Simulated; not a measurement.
**Al$_{2}$Cu, first-principles data**

Al2Cu:
```
Al2Cu
1.0
   -2.99768     2.99768     2.41270
    2.99768    -2.99768     2.41270
    2.99768     2.99768    -2.41270
Cu Al
2 4
Direct
  0.75000   0.75000   0.00000
  0.25000   0.25000   0.00000
  0.15926   0.65926   0.81852
  0.84074   0.34074   0.18148
  0.34074   0.15926   0.50000
  0.65926   0.84074   0.50000
```

Space group I4/mcm (No. 140); conventional cell a = 5.995 Å, b = 5.995 Å, c = 4.825 Å, α = 90.00°, β = 90.00°, γ = 90.00°.

Method: PBEsol (plane waves, PAW). Geometry: relaxed at this level of theory. Other levels are named where they apply.

Cell and energy:

```yaml
volume_per_atom: 14.45 Å³
density: 4.50 g/cm³
Formation energy from the elements (no fitted shifts): -0.17 eV/atom
```

Electronic structure:

```yaml
electronic_character: metallic (no gap)
Density of states at the Fermi level: 0.34 states/eV per atom (mean over ±0.08 eV)
```

Mechanics:

```yaml
Bulk modulus (Birch–Murnaghan fit): 109 GPa
Pressure derivative B′: 4.5
```

Phonons:

```yaml
highest_zone_centre_frequency: 325 cm⁻¹
zone_centre_stability: no imaginary mode at Γ
```

The PBEsol relaxation kept the symmetry of its start. The run is not spin-polarised. As this level gives no gap, phonon frequencies hold no LO–TO term and depend on the k-mesh and smearing (Fermi–Dirac, 0.1 eV here). Axis ratios of metals converge slowly with the k-mesh, so a and c are less sure than the volume. The references are the lowest solids computed at this level, not always the standard phases.

Potentials: the earlier of the program's two PAW sets. The files were generated under PBE; for other functionals the program regenerates the frozen cores, and for LDA and PBEsol the local potential too.
